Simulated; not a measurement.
Values for one crystal, relaxed and computed with PBEsol (plane waves, PAW); other levels are named.

* **Volume per atom**: 15.56 Å³
* **Electronic character**: no gap, with almost no states at the Fermi level (zero-gap or semimetallic)
* **Zone-centre stability**: no imaginary mode at Γ
* **Highest zone-centre frequency**: 390 cm⁻¹
* **Density of states at the Fermi level**: 0.02 states/eV per atom (mean over ±0.08 eV)
* **Gap with spin–orbit coupling**: none (metallic)
* **Formation energy from the elements (no fitted shifts)**: -1.11 eV/atom

Which of these materials gives this?
(A) MoN, rock salt
(B) NbAs, I4_1md (Nb on 4a, As on 4a)
(C) AlCr2C, P6_3/mmc (Al on 2d, Cr on 4f, C on 2a)
(D) NbP, I4_1md (Nb on 4a, P on 4a)

D, NbP, I4_1md (Nb on 4a, P on 4a)

Symmetry was held in the PBEsol relaxation. The run is not spin-polarised. A small band overlap can be real or an error of a semilocal functional. As this level gives no gap, phonon frequencies hold no LO–TO term and depend on the k-mesh and smearing (Fermi–Dirac, 0.1 eV here). The references are the lowest solids computed at this level, not always the standard phases. Scalar-relativistic: spin–orbit coupling is off unless named, which matters more the heavier the elements.

Potentials: the earlier of the program's two PAW sets. The files were generated under PBE; for other functionals the program regenerates the frozen cores, and for LDA and PBEsol the local potential too.
